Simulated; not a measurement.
KLuS2:
```cif
data_K3Lu3S6
_chemical_formula_sum 'Lu3 K3 S6'
_space_group_name_H-M_alt 'R-3m :H'
_space_group_IT_number 166
_space_group_name_Hall '-R 3 2"'
_cell_length_a 3.95183
_cell_length_b 3.95183
_cell_length_c 21.90782
_cell_angle_alpha 90.000
_cell_angle_beta 90.000
_cell_angle_gamma 120.000
loop_
_atom_site_label
_atom_site_type_symbol
_atom_site_symmetry_multiplicity
_atom_site_Wyckoff_symbol
_atom_site_fract_x
_atom_site_fract_y
_atom_site_fract_z
_atom_site_occupancy
Lu1 Lu 3 b 0.00000 0.00000 0.50000 1
K1 K 3 a 0.00000 0.00000 0.00000 1
S1 S 6 c 0.00000 0.00000 0.23308 1
```
(The calculation used a cell of 4 atoms; values per cell refer to that cell.)

Relaxed at zero pressure with r²SCAN (plane waves, PAW).

Problem. The volume is lowered by 3 % and shape and atoms relax at that volume. What pressure results, and how do the axes share the change?

Solution. 1.6 GPa; a -0.9 %, b -0.9 %, c -1.2 %; the energy rises by 4 meV/atom.

Problem. The gap sampled on the k-mesh is 2.70 eV before. And after?

Solution. 2.62 eV.

Problem. Give the new structure.

Solution. 
Space group R-3m, hexagonal axes (No. 166); a = 3.9154 Å, b = 3.9154 Å, c = 21.6483 Å, α = 90.00°, β = 90.00°, γ = 120.00°

| atom | site | symmetry | x | y | z |
|---|---|---|---|---|---|
| Lu | 3b | -3m | 0.0000 | 0.0000 | 0.5000 |
| K | 3a | -3m | 0.0000 | 0.0000 | 0.0000 |
| S | 6c | 3m | 0.0000 | 0.0000 | 0.2339 |

The phase is kept; no other phase was compared at this pressure.

The workflow started from an entry of the Crystallography Open Database (COD, 301 K). Whether it is the stable phase at ambient conditions was not checked. The cell was relaxed with r²SCAN under the symmetry of its start; its stability against distortions is not shown here. Scalar-relativistic: spin–orbit coupling is off unless named, which matters more the heavier the elements.

Potentials: the later of the program's two PAW sets.
